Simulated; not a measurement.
Task: Each is relaxed and computed with an electronic-structure code at the PBEsol level (PAW). Which alone has an imaginary phonon mode on a q-mesh?
A) MgO, P6_3/mmc (Mg on 2c, O on 2d)
B) CaTiO3, Pnma (Ca on 4c, Ti on 4b, O on 4c, O on 8d)
C) MgS, rock salt
D) MgSnO3, cubic perovskite

Result: D, MgSnO3, cubic perovskite. MgSnO3: gap 0.97 eV (indirect), lowest mode -327 cm⁻¹; MgO: gap 3.28 eV (direct), lowest mode 0 cm⁻¹; MgS: gap 2.73 eV (indirect), lowest mode 0 cm⁻¹; CaTiO3: gap 2.43 eV (direct), lowest mode 0 cm⁻¹. Constructed cells (a structure type filled with these elements, in neither database checked): MgSnO3, cubic perovskite. Not the usual ambient phase: MgO, P6_3/mmc (Mg on 2c, O on 2d). Standing as an ambient phase not checked: CaTiO3, Pnma (Ca on 4c, Ti on 4b, O on 4c, O on 8d). Unstable at this level: MgSnO3, cubic perovskite. All cells were relaxed under the symmetry of their starts (and spin orders); stability against distortions was not tested throughout. Rows with no word on spin ran without spin polarisation. Scalar-relativistic: spin–orbit coupling is off unless named, which matters more the heavier the elements.

Potentials: the earlier of the program's two PAW sets. The files were generated under PBE; for other functionals the program regenerates the frozen cores, and for LDA and PBEsol the local potential too.
